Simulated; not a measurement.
MgSe (zinc blende) was relaxed and computed twice (plane waves, PAW), once with PBE and once with PBEsol.

```json
[
 {"": "cell", "run 1": "a = b = c = 5.995 Å, α = β = γ = 90.00°", "run 2": "a = b = c = 5.9371 Å, α = β = γ = 90.00°"},
 {"": "gap (eV)", "run 1": "2.54", "run 2": "2.52"},
 {"": "ΔH_f (eV/atom)", "run 1": "-1.26", "run 2": "-1.21"},
 {"": "B₀ by P(V) fit (GPa)", "run 1": "44.9", "run 2": "47.5"},
 {"": "electron conductivity mass (mₑ)", "run 1": "0.19", "run 2": "0.18"}
]
```

### Question
Which run used which functional?

### Answer
Run 1 is PBE, run 2 is PBEsol.

Standing as an ambient phase not checked: MgSe, zinc blende. All cells were relaxed under the symmetry of their starts (and spin orders); stability against distortions was not tested throughout. Scalar-relativistic: spin–orbit coupling is off unless named, which matters more the heavier the elements.

Potentials: the later of the program's two PAW sets.

The program is a plane-wave DFT code.

Formation energies count from the lowest solids of the elements computed at the same level, not from gases.
